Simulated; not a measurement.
The relaxed structure here is a generated cell of Pb: the first start was made by placing the elements on the sites of a structure type, and the end was not matched to a known phase here, so it may be hypothetical. Known forms of Pb include space group No. 225.

One stationary structure of Pb. Space group P6/mmm (No. 191), AFLOW prototype A_hP1_191_a (A_f, as in Sn). These are PBEsol (plane waves to 420 eV, PAW, scalar-relativistic) values and carry that method's errors.

```cif
data_Pb
_chemical_formula_sum 'Pb1'
_space_group_name_H-M_alt 'P6/mmm'
_space_group_IT_number 191
_space_group_name_Hall '-P 6 2'
_cell_length_a 3.34994
_cell_length_b 3.34994
_cell_length_c 3.19929
_cell_angle_alpha 90.000
_cell_angle_beta 90.000
_cell_angle_gamma 120.000
loop_
_atom_site_label
_atom_site_type_symbol
_atom_site_symmetry_multiplicity
_atom_site_Wyckoff_symbol
_atom_site_fract_x
_atom_site_fract_y
_atom_site_fract_z
_atom_site_occupancy
Pb1 Pb 1 a 0.00000 0.00000 0.00000 1
```

| Quantity | Result |
|---|---|
| Volume per atom | 31.09 Å³ |
| Band gap | zero (metallic) |
| Density of states at the Fermi level | about 0.55 states/eV/atom (0.05 eV Fermi–Dirac broadening, 16×16×15 k-mesh) |
| Shortest distances | Pb–Pb 3.20 Å |
| k-mesh | 16×16×15 |

No spin polarisation in the result.

The run could not lose the symmetry of its start: the end is stationary, and may be a saddle point rather than a minimum.

It was reached from a disturbed copy of a Pm-3m (No. 221) cell (simple cubic type), against which it lies -0.10 eV/atom.
